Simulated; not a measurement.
**RaSe (antiNiAs structure)**

Level of theory: DFT, PBE, scalar-relativistic, no spin polarisation; plane waves to 600 eV with PAW datasets, 6×6×3 k-mesh, Gaussian smearing of 0.05 eV. The datasets are the program's generated set soft_2.

```cif
data_structure
_symmetry_space_group_name_H-M 'P 1'
_symmetry_Int_Tables_number 1
_cell_length_a 4.7074
_cell_length_b 9.4148
_cell_length_c 8.2842
_cell_angle_alpha 90.000
_cell_angle_beta 90.000
_cell_angle_gamma 120.000
_cell_volume 317.96
loop_
_atom_site_label
_atom_site_type_symbol
_atom_site_fract_x
_atom_site_fract_y
_atom_site_fract_z
_atom_site_occupancy
Ra1 Ra 0.33333 0.33333 0.25000 1
Ra2 Ra 0.66667 0.16667 0.75000 1
Se1 Se 0.00000 0.00000 0.00000 1
Se2 Se 0.00000 0.00000 0.50000 1
Ra3 Ra 0.33333 0.83333 0.25000 1
Ra4 Ra 0.66667 0.66667 0.75000 1
Se3 Se 0.00000 0.50000 0.00000 1
Se4 Se 0.00000 0.50000 0.50000 1
```

This is a trial structure: the heavier alkaline earths' oxides and chalcogenides take the rock-salt structure.

The cell above (space group P6_3/mmc at a tolerance of 0.05 Å) comes from a relaxation within its symmetry on a finer mesh. All atoms were then moved at random (spread 0.05 Å) and the cell was relaxed without symmetry at fixed volume.

Q: Does the structure survive?

A: It returns: the energy ends within 0.1 meV/atom of the undisturbed cell and space group P6_3/mmc is found again (tolerance 0.05 Å). The test covers only distortions that fit this cell.

step (a selection, trial steps included), E − E(end) (meV/atom) and a bar:
```
        1        9.5 ##############################
        2        3.8 ############
        3        0.0 
        4        0.0
```

For elements this heavy, spin–orbit coupling would shift levels and gaps; it isn't included here.

Wall times with 8 atoms in the input, where recorded: PBE single point, 39 s; PBE fixed-volume relaxation, 8.2 min. They ran on 2 threads of Intel Xeon Platinum 8488C (Sapphire Rapids). Launch command: `dft run input.yaml --threads 2 --pin off --max-ram 3072MiB --backend cpu --events-out ev --progress --plain --runs-dir out`. This isn't a like-for-like benchmark. The hosts were shared with other jobs. The program was a development build.
